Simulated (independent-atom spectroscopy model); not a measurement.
Data sheet for LaNi₂ from an independent-atom model

Density 8.709 g/cm³ (from a cell in the Crystallography Open Database); formula mass 256 g/mol; mass fractions La 54.2 %, Ni 45.8 %.

**X-ray optical constants.** Calculated from Henke scattering factors for independent atoms, n = 1 − δ + iβ; rough below about 100 eV and near edges. The attenuation length counts photoabsorption alone, and no critical angle is given where β exceeds 0.3 δ.

| hν (eV) | δ | β | attenuation length (μm) | critical angle (°) |
| --- | --- | --- | --- | --- |
| 91.84 | 2.522e-02 | 3.638e-02 | 0.0295 | – |
| 392.4 | 5.540e-03 | 1.886e-03 | 0.133 | – |
| 929.7 | 9.422e-04 | 9.778e-04 | 0.109 | – |
| 1253.6 | 7.946e-04 | 4.466e-04 | 0.176 | – |
| 1740 | 4.829e-04 | 1.582e-04 | 0.358 | – |
| 6403.8 | 3.571e-05 | 5.330e-06 | 2.89 | 0.484 |
| 22162.9 | 3.250e-06 | 9.115e-08 | 48.8 | 0.146 |
| 22700 | 3.097e-06 | 8.321e-08 | 52.2 | 0.143 |

The total electron density is 2.31 per Å³.

**Photon attenuation.** Calculated by the mixture rule from the Elam, Ravel and Sieber tables (narrow beam).

```
hν (keV)  μ/ρ (cm²/g)  half-value layer (mm)  photo (%)  coherent (%)  incoherent (%)
     1.7         3354               0.000237       99.8           0.2             0.0
       5        221.8                0.00359       98.1           1.8             0.0
   8.048        210.6                0.00378       98.6           1.3             0.0
      30        10.44                 0.0762       93.3           5.7             1.1
      80        2.599                  0.306       90.6           4.8             4.7
     100        1.458                  0.546       86.1           5.8             8.1
   140.5       0.6356                   1.25       75.1           7.2            17.7
     441       0.1053                   7.56       19.2           5.1            75.8
     633      0.07982                   9.97       10.4           3.3            86.3
   661.7      0.07747                   10.3        9.7           3.1            87.2
```

**X-ray fluorescence.** Calculated with the Sherman equation for a thick sample under monochromatic light: primary fluorescence only, ideal detector. Only a fixed set of main lines is modelled (Kα, Kβ; from Sc Lℓ, Lη, Lα, Lβ1-4,6,15, Lγ1-3; from Gd Mα and Mβ, which are rough), and Siegbahn partners within 80 eV are merged at their weighted mean. Lines under 1 keV or 0.3 % are left out.

Conditions: 17.479 keV photons, incidence 45°, take-off 45° from the surface.

| energy (keV) | assignment | relative intensity | depth (μm) |
| --- | --- | --- | --- |
| 4.121 | La Lℓ | 0.35 | 2.0 |
| 4.649 | La Lα1,2 | 11.9 | 2.6 |
| 5.042 | La Lβ1 | 8.3 | 3.1 |
| 5.062 | La Lβ4 | 1.8 | 3.1 |
| 5.143 | La Lβ3 | 2.9 | 3.2 |
| 5.384 | La Lβ2,15 | 2.7 | 3.6 |
| 5.792 | La Lγ1 | 0.97 | 2.2 |
| 6.069 | La Lγ2,3 | 0.67 | 1.9 |
| 7.472 | Ni Kα1,2 | 100.0 | 2.7 |
| 8.265 | Ni Kβ1,3 | 16.8 | 3.4 |

The depth is the 1/e sampling depth of each line in this geometry.
